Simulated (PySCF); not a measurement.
A molecule has these computed properties:

```
Item                                                                                                    Value
-------------------------------------------------------------------------------------------------  ----------
dipole moment (CAM-B3LYP/def2-TZVPD, PySCF; gas phase, geometry r2SCAN-D4/def2-TZVP)                   2.30 D
highest occupied level (ωB97X/def2-TZVPD, PySCF; gas phase, geometry r2SCAN-D4/def2-TZVP)            -8.92 eV
orbital gap (ωB97X/def2-TZVPD, PySCF; gas phase, geometry r2SCAN-D4/def2-TZVP)                        8.42 eV
mean static polarisability (ωB97X/def2-TZVPD, PySCF; gas phase, geometry r2SCAN-D4/def2-TZVP)      41.2 bohr³
dipole moment (ωB97X/def2-TZVPD, PySCF; gas phase, geometry r2SCAN-D4/def2-TZVP)                       2.26 D
mean static polarisability (CAM-B3LYP/def2-TZVPD, PySCF; gas phase, geometry r2SCAN-D4/def2-TZVP)  40.9 bohr³
highest occupied level (CAM-B3LYP/def2-TZVPD, PySCF; gas phase, geometry r2SCAN-D4/def2-TZVP)        -8.00 eV
orbital gap (CAM-B3LYP/def2-TZVPD, PySCF; gas phase, geometry r2SCAN-D4/def2-TZVP)                    6.42 eV
```

Question: Identify it.
A. HClTe (SMILES Cl[TeH])
B. HFTe (SMILES F[TeH])
C. ClTe (SMILES Cl[Te], multiplicity 2)
D. CH3Te⁺ (SMILES C[Te], charge +1, multiplicity 1)

Answer: B, HFTe (SMILES F[TeH]). The others differ: CH3Te⁺ (SMILES C[Te], charge +1, multiplicity 1) has highest occupied level -15.25 eV (ωB97X/def2-TZVPD, PySCF; gas phase, geometry B3LYP-D3(BJ)/def2-TZVP) and orbital gap 5.74 eV (ωB97X/def2-TZVPD, PySCF; gas phase, geometry B3LYP-D3(BJ)/def2-TZVP); HClTe (SMILES Cl[TeH]) has mean static polarisability 56.1 bohr³ (CAM-B3LYP/def2-TZVPD, PySCF; gas phase, geometry B3LYP-D3(BJ)/def2-TZVP) and dipole moment 2.02 D (CAM-B3LYP/def2-TZVPD, PySCF; gas phase, geometry B3LYP-D3(BJ)/def2-TZVP); ClTe (SMILES Cl[Te], multiplicity 2) has dipole moment 1.66 D (CAM-B3LYP/def2-TZVPD, PySCF; gas phase, geometry B3LYP-D3(BJ)/def2-TZVP) and mean static polarisability 54.2 bohr³ (CAM-B3LYP/def2-TZVPD, PySCF; gas phase, geometry B3LYP-D3(BJ)/def2-TZVP).
